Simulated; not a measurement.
The relaxed structure here is a generated cell of GaAs: the first start was made by placing the elements on the sites of a structure type, and the end was not matched to a known phase here, so it may be hypothetical. Known forms of GaAs include space group No. 216.

A relaxed structure of GaAs. Space group R3m (No. 160), AFLOW prototype AB_hR6_160_b_b (B13, as in NiS). These are PBEsol (plane waves to 420 eV, PAW, scalar-relativistic) values and carry that method's errors.

```cif
data_As3Ga3
_chemical_formula_sum 'Ga3 As3'
_space_group_name_H-M_alt 'P 1'
_space_group_IT_number 1
_cell_length_a 6.52065
_cell_length_b 6.52065
_cell_length_c 6.52065
_cell_angle_alpha 116.932
_cell_angle_beta 116.932
_cell_angle_gamma 116.932
loop_
_space_group_symop_operation_xyz
  'x, y, z'
loop_
_atom_site_label
_atom_site_type_symbol
_atom_site_fract_x
_atom_site_fract_y
_atom_site_fract_z
_atom_site_occupancy
Ga1 Ga 0.00880 0.00880 0.70148 1
Ga2 Ga 0.00880 0.70148 0.00880 1
Ga3 Ga 0.70148 0.00880 0.00880 1
As1 As 0.28479 0.28479 0.59814 1
As2 As 0.28479 0.59814 0.28479 1
As3 As 0.59814 0.28479 0.28479 1
```

```json
{
  "volume_per_atom": "20.60 Å³",
  "band_gap": "no gap (metallic)",
  "Density of states at the Fermi level": "about 0.30 states/eV/atom (0.05 eV Fermi–Dirac broadening, 14×14×14 k-mesh)",
  "shortest_distances": "As–Ga 2.49 Å; Ga–Ga 3.42 Å; As–As 3.47 Å",
  "k-mesh": "14×14×14"
}
```

Band energies at high-symmetry points (eV from the Fermi level; labels of this space group; no spin-orbit coupling), from −5 eV up to 4.2 eV:

```json
[
 {"point": "Γ", "energies": "-4.10 -0.78 -0.43 -0.43 -0.24 0.30 0.30 3.92 3.92"},
 {"point": "L", "energies": "-4.00 -3.87 -3.23 -3.20 -1.49 -0.80 -0.65 0.60 1.54 1.90 2.21"},
 {"point": "T", "energies": "-3.84 -3.22 -3.22 -2.49 -2.49 0.27 0.41 0.63 0.63 3.18 3.34 4.03 4.03"},
 {"point": "P0", "energies": "-3.66 -3.66 -3.60 -2.85 -2.85 -0.70 0.53 0.56 0.56 2.04 2.89"},
 {"point": "P2", "energies": "-3.66 -3.66 -3.60 -2.85 -2.85 -0.70 0.53 0.56 0.56 2.04 2.89"},
 {"point": "F", "energies": "-2.69 -2.53 -2.00 -0.79 0.44 0.68 0.91 1.85 2.66 3.78 4.15"}
]
```

No spin polarisation in the result.

The run could not lose the symmetry of its start: the end is stationary, and may be a saddle point rather than a minimum.
